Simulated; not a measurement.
Consider the following.

TiAl:
```cif
data_AlTi
_chemical_formula_sum 'Al1 Ti1'
_space_group_name_H-M_alt 'P 1'
_space_group_IT_number 1
_cell_length_a 2.82186
_cell_length_b 2.82186
_cell_length_c 4.07733
_cell_angle_alpha 90.000
_cell_angle_beta 90.000
_cell_angle_gamma 90.000
loop_
_space_group_symop_operation_xyz
  'x, y, z'
loop_
_atom_site_label
_atom_site_type_symbol
_atom_site_fract_x
_atom_site_fract_y
_atom_site_fract_z
_atom_site_occupancy
Al1 Al 0.50000 0.50000 0.50000 1
Ti1 Ti 0.00000 0.00000 0.00000 1
```

This is the PBE-relaxed structure.

Problem. All from PBE (plane waves, PAW), unless another level is named. Give the density of states at the Fermi level.

Solution. 0.90 states/eV per atom (mean over ±0.08 eV).

Problem. Next, the formation energy from the elements (no fitted shifts)?

Solution. -0.40 eV/atom.

Space group P4/mmm (L1₀ or tetragonal B2). The PBE relaxation kept the symmetry of its start; phonons on a q-mesh show no instability. The run is not spin-polarised. The references are the lowest solids computed at this level, not always the standard phases.

Potentials: the later of the program's two PAW sets.
